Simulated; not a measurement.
This input for AcP (CsCl-type structure) was spoiled on purpose:

```yaml
crystal:
  lattice:
    - [3.769137116, 0.0, 0.0]
    - [0.0, 3.769137116, 0.0]
    - [0.0, 0.0, 3.769137116]
  atoms:
    - { symbol: Ac, position: [0.0, 0.0, 0.0], spin: 2.0 }
    - { symbol: P, position: [0.5, 0.5, 0.5] }
basis:
  ecutwfc: 600
  ecutrho_ratio: 5
kpoints:
  mp_grid: { grid: [10, 10, 10] }
hamiltonian:
  xc: pbe
scf:
  occupations: { method: gaussian, width: 0.05 }
  max_iter: 80
output:
  forces: true
  stress: true
```

Launched as:
```sh
dft run input.yaml --threads 2 --pin off --max-ram 3072MiB --backend cpu --events-out ev --progress --plain --runs-dir out
```

Question: What is wrong with it?

Answer: A moment without spin polarisation. Against the sound input: crystal.atoms[0].spin: 2.0 (the cap on iterations is only a precaution).

What the program printed:

```
Error: inconsistent input (magnetization.spin_polarized): false but per-atom `spin:`, `per_species`, `initial_magnetization`, `magnetic_field`, or `spin_locking` is set
```

The input was refused before any iteration. It took of the order of 0.02 core-seconds on a shared host. The run before the change (PBE, 600 eV, 10×10×10 mesh) gave:

```tsv
run	P (GPa)	gap on the mesh (eV)	cell moment (μB)	largest force component (eV/Å)
sound	0.0	metal	–	0.000
```

The cell came from substitution into a structure type; whether the compound takes it is for experiment to say.
